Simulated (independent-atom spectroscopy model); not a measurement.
Simulated: angle-resolved photoelectron peak ratio of a uniform film on a substrate, with effective attenuation lengths from TPP-2M inelastic mean free paths (nominal band gaps) corrected for elastic scattering by the single-scattering albedo, Dirac-Hartree-Slater cross sections, magic-angle geometry in the dipole approximation. Angles are from the surface normal. Film CoSi₂ (4.92 g/cm³) on GaAs (5.32 g/cm³), photon energy 1486.7 eV, peaks Co 2p3/2 (film) and Ga 2p3/2 (substrate).

Attenuation lengths: 1.22 nm for the film peak in the film, 0.723 nm for the substrate peak in the film and 0.826 nm in the substrate.

Q: The model is R = R∞·[1 − exp(−d/(L_f cos θ))]/exp(−d/(L_s cos θ)), with L_f and L_s the lengths of the film and substrate peaks in the film, and R∞ = 0.9842 the ratio of the two bulk signals. How thick is the film?

```
emission angle (°)  film/substrate ratio
                 0                  76.4
                10                  82.0
                20                   103
                30                   155
```

A: d = 3.2 nm. At normal emission 1 − exp(−d/L_f) = 0.928 and exp(−d/L_s) = 0.0120, which gives R ≈ 76.4.
